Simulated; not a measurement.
Given:

ZnS:
```cif
data_S2Zn2
_chemical_formula_sum 'Zn2 S2'
_space_group_name_H-M_alt 'P 1'
_space_group_IT_number 1
_cell_length_a 3.58955
_cell_length_b 3.58955
_cell_length_c 5.88016
_cell_angle_alpha 90.000
_cell_angle_beta 90.000
_cell_angle_gamma 120.000
loop_
_space_group_symop_operation_xyz
  'x, y, z'
loop_
_atom_site_label
_atom_site_type_symbol
_atom_site_fract_x
_atom_site_fract_y
_atom_site_fract_z
_atom_site_occupancy
Zn1 Zn 0.00000 0.00000 0.00000 1
Zn2 Zn 0.00000 0.00000 0.50000 1
S1 S 0.33333 0.66667 0.25000 1
S2 S 0.66667 0.33333 0.75000 1
```

This is the r²SCAN-relaxed structure.

**Question.** All from DFT-r²SCAN with PAW potentials, unless another level is named. Give the hole effective mass.

**Answer.** 0.21, 1.1, 3.5 mₑ (principal values).

**Question.** What about the formation energy from the elements (no fitted shifts)?

**Answer.** -0.64 eV/atom.

**Question.** Give the weight of the conduction-edge state by species (Voronoi cells).

**Answer.** Zn 77 %, S 23 %.

Space group P6_3/mmc (NiAs type). The cell is a constructed one: a structure type filled with these elements; neither database checked (COD, Materials Project) lists it. It is not the phase usual at ambient conditions (space group No. 186, 216). The r²SCAN relaxation kept the symmetry of its start; its stability against distortions is not shown here. The references are the lowest solids computed at this level, not always the standard phases.

Potentials: the later of the program's two PAW sets.

Edges and masses are those of Kohn–Sham bands, whose gap is no quasiparticle gap.
